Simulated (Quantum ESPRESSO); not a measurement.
Band energies of V$_{2}$CdO$_{6}$

```xyz
9
Lattice="4.7027 -1.7764 0.0000 4.7027 1.7764 0.0000 -2.7345 0.0000 6.4206" Properties=species:S:1:pos:R:3 pbc="T T T"
O     -1.6597     0.0000     4.4551
O      8.3306     0.0000     1.9655
O      0.7478     0.0000     5.5872
O      5.9231     0.0000     0.8335
O      1.6808     0.0000     2.8108
O      4.9901     0.0000     3.6098
V     -0.0144     0.0000     4.0788
V      6.6853     0.0000     2.3418
Cd     0.0000     0.0000     0.0000
```

PBEsol (Quantum ESPRESSO, PseudoDojo norm-conserving, 102 Ry, scalar-relativistic); path XΓY,LΓZ,NΓM,RΓ; energies in eV from the valence-band maximum.

| k (1/Å) | point | band 37 | band 38 | band 39 | band 40 | band 41 | band 42 | band 43 | band 44 |
|---|---|---|---|---|---|---|---|---|---|
| 0.00 | X | -1.43 | -1.04 | -0.95 | -0.74 | -0.54 | 2.35 | 2.36 | 2.99 |
| 0.19 |  | -1.53 | -0.94 | -0.83 | -0.77 | -0.51 | 2.31 | 2.42 | 2.96 |
| 0.57 |  | -1.50 | -1.13 | -1.03 | -0.72 | -0.52 | 2.47 | 2.71 | 2.96 |
| 0.96 | Γ | -1.51 | -1.20 | -1.16 | -0.74 | -0.68 | 2.44 | 2.52 | 3.19 |
| 1.45 | Y | -1.28 | -1.22 | -1.19 | -1.01 | -0.71 | 2.21 | 2.81 | 3.03 |
| 1.45 | L | -1.22 | -1.02 | -0.84 | -0.83 | 0.00 | 2.28 | 2.45 | 2.72 |
| 1.85 |  | -1.45 | -1.02 | -0.74 | -0.65 | -0.33 | 2.23 | 2.68 | 2.83 |
| 2.25 |  | -1.47 | -1.28 | -1.12 | -0.71 | -0.62 | 2.45 | 2.57 | 3.15 |
| 2.45 | Γ | -1.51 | -1.20 | -1.16 | -0.74 | -0.68 | 2.44 | 2.52 | 3.19 |
| 2.63 |  | -1.47 | -1.16 | -1.13 | -0.72 | -0.65 | 2.40 | 2.57 | 3.06 |
| 2.98 |  | -1.33 | -1.17 | -1.04 | -0.73 | -0.20 | 2.28 | 2.75 | 2.83 |
| 3.15 | Z | -1.31 | -1.17 | -1.05 | -0.76 | -0.07 | 2.26 | 2.79 | 2.80 |
| 3.15 | N | -1.22 | -1.02 | -0.84 | -0.83 | 0.00 | 2.28 | 2.45 | 2.72 |
| 3.35 |  | -1.38 | -0.96 | -0.88 | -0.67 | -0.09 | 2.20 | 2.53 | 2.78 |
| 3.75 |  | -1.41 | -1.19 | -0.90 | -0.65 | -0.55 | 2.40 | 2.73 | 2.95 |
| 4.16 | Γ | -1.51 | -1.20 | -1.16 | -0.74 | -0.68 | 2.44 | 2.52 | 3.19 |
| 4.52 |  | -1.30 | -1.14 | -1.11 | -0.72 | -0.61 | 2.24 | 2.78 | 2.91 |
| 4.70 |  | -1.38 | -1.14 | -1.03 | -0.68 | -0.50 | 2.32 | 2.66 | 2.72 |
| 4.88 | M | -1.44 | -1.13 | -1.00 | -0.67 | -0.43 | 2.45 | 2.55 | 2.60 |
| 4.88 | R | -1.43 | -1.04 | -0.95 | -0.74 | -0.54 | 2.35 | 2.36 | 2.99 |
| 5.20 |  | -1.61 | -0.93 | -0.83 | -0.72 | -0.48 | 2.32 | 2.51 | 2.94 |
| 5.52 |  | -1.44 | -1.25 | -1.07 | -0.72 | -0.55 | 2.46 | 2.68 | 3.04 |
| 5.84 | Γ | -1.51 | -1.20 | -1.16 | -0.74 | -0.68 | 2.44 | 2.52 | 3.19 |

The PBEsol gap is 2.18 eV; at least one edge lies off the plotted path, at a point of the SCF mesh. The smallest direct gap is 2.25 eV. Another conduction extremum on the path lies within 0.02 eV, too close to call.

Spin-orbit splittings are left out. The 3d shell has no Hubbard U; the runs are without spin polarisation, and magnetic order was not tried.

Geometry of the Materials Project entry, not relaxed at this level.
